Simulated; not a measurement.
Ge (space group P6_3/mmc)

```
Ge
1.0
    4.00518     0.00000     0.00000
   -2.00259     3.46859     0.00000
    0.00000     0.00000    13.14144
Ge
8
Direct
  0.00000   0.00000   0.40679
  0.00000   0.00000   0.59321
  0.00000   0.00000   0.90679
  0.00000   0.00000   0.09321
  0.33333   0.66667   0.34415
  0.66667   0.33333   0.65585
  0.66667   0.33333   0.84415
  0.33333   0.66667   0.15585
```

Equation-of-state scan: isotropic scaling of the cell above, V₀ being its volume. The atoms relax within the cell's symmetry.

These are PBEsol (plane waves to 420 eV, PAW, scalar-relativistic) values and carry that method's errors. k mesh 10×10×3 (Γ-centred), Fermi-Dirac smearing 0.05 eV. Energies are smeared free energies. Compression counts positive. With the shape held, the modulus is that of even scaling; a crystal free to change shape is softer. Ge was relaxed with its symmetry unable to fall. This structure of Ge comes from the Materials Project and wasn't matched to a measured cell, so whether it has been observed is unchecked; the measured ambient cells at hand have space group No. 227. The zero of ΔE is the relaxed starting cell. The last digit holds for this mesh only.

```
V (Å³/atom)  ΔE (meV/atom)
-----------  -------------
21.451                19.2
21.725                12.0
21.999            withheld
22.273                 2.8
22.547                 0.7
22.821                 0.0
23.094                 0.7
23.368                 2.6
23.642                 5.8
23.916                10.1
24.190                15.5
```

Question: Fit a third-order Birch-Murnaghan form (E₀, V₀, B₀, B₀′ free) to the given rows and predict ΔE at V = 21.999.

Answer: Least squares on the 10 given rows: ΔE = E₀ + (9V₀B₀/16)·y²·[2 + (B₀′ − 4)y], y = (V₀/V)^(2/3) − 1, with V₀ = 22.819 Å³/atom, B₀ = 67.07 GPa (160.2 GPa = 1 eV/Å³; the term in eV is multiplied by 1000), B₀′ = 4.46, E₀ = -0.02 meV/atom; root-mean-square residual 0.02 meV/atom. At 21.999 the fit gives 6.6 meV/atom; the calculation gives 6.5 meV/atom, so the interpolation is off by 0.1 (+1.5 %). For the pressure the fit gives 2.7 GPa against the computed 2.7 GPa.

(A scan under strain: stresses follow from slopes of the energy per volume, elastic moduli from its curvatures.)
